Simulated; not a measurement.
A relaxed structure of Be. Space group P6₃/mmc (No. 194), hcp (Mg type). Method: PBE (plane waves to 420 eV, PAW, scalar-relativistic).

```cif
data_Be2
_chemical_formula_sum 'Be2'
_space_group_name_H-M_alt 'P 1'
_space_group_IT_number 1
_cell_length_a 2.26442
_cell_length_b 2.26442
_cell_length_c 3.56083
_cell_angle_alpha 90.000
_cell_angle_beta 90.000
_cell_angle_gamma 120.000
loop_
_space_group_symop_operation_xyz
  'x, y, z'
loop_
_atom_site_label
_atom_site_type_symbol
_atom_site_fract_x
_atom_site_fract_y
_atom_site_fract_z
_atom_site_occupancy
Be1 Be 0.66667 0.33333 0.25000 1
Be2 Be 0.33333 0.66667 0.75000 1
```

| Quantity | Value |
|---|---|
| Volume per atom | 7.91 Å³ |
| Band gap | zero (metallic) |
| Density of states at the Fermi level | about 0.038 states/eV/atom (0.05 eV Fermi–Dirac broadening, 23×23×13 k-mesh) |
| Shortest distances | Be–Be 2.21 Å |
| k-mesh | 23×23×13 |

No spin polarisation in the result.

It was reached from a disturbed copy of a P6/mmm (No. 191) cell, against which it lies -0.19 eV/atom.
